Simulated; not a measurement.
What a change of settings does to a run on MoPb

The structure comes from a relaxation in the same program, started in the L10 type. Whether it is a known phase or the ground state wasn't checked. The listed cell was then made from it by scaling, straining or moving an atom.

First run: DFT, r2SCAN, PAW with the program's default frozen-core files, scalar-relativistic.

Command: `dft run input.yaml --threads 1 --pin off --max-ram 2048MiB --backend cpu --events-out ev --progress --plain --runs-dir out` The run took 36 s on 1 thread of Intel(R) Xeon(R) Processor @ 2.50GHz (Skylake/Cascade Lake), on a shared host, peak memory 0.52 GiB.

```yaml
crystal:
  lattice:
    - [3.3387662467, 0.0, 0.0]
    - [0.0, 3.3387662467, 0.0]
    - [0.0, 0.0, 3.3464515095]
  atoms:
    - { symbol: Mo, position: [0.0, 0.0, 0.0] }
    - { symbol: Pb, position: [0.5, 0.5, 0.5] }
kpoints:
  mp_grid: { grid: [11, 11, 8] }
scf:
  occupations: { method: fermi_dirac, width: 0.05 }
hamiltonian:
  xc: r2scan
  pseudopotentials: { kind: paw }
output:
  forces: true
  stress: true
  eigenvalues: true
  efg: { contact_densities: true }
  write_density: true
  write_potential: true
  elf: true
  volumetric_format: npy
```

Result: converged; pressure 6.46 GPa; no gap on the k mesh; 7 SCF iterations.

Spin–orbit coupling is left out, though it moves levels of the heavy atoms by tenths of an eV or more.

The input is then changed:

```diff
@@ -10,8 +10,9 @@
   mp_grid: { grid: [11, 11, 8] }
 scf:
-  occupations: { method: fermi_dirac, width: 0.05 }
+  occupations: { method: fermi_dirac, width: 0.2 }
 hamiltonian:
   xc: r2scan
   pseudopotentials: { kind: paw }
+  hubbard: { sites: [{ species: Mo, l: d, u_eff: 5.0 }], double_counting: fll }
 output:
   forces: true
@@ -19,7 +20,3 @@
   eigenvalues: true
   efg: { contact_densities: true }
-  write_density: true
-  write_potential: true
-  elf: true
-  volumetric_format: npy
```

Question: Predict the outcome of the changed run.

Answer: It converged; pressure 10.96 GPa; no gap on the k mesh; 19 SCF iterations.
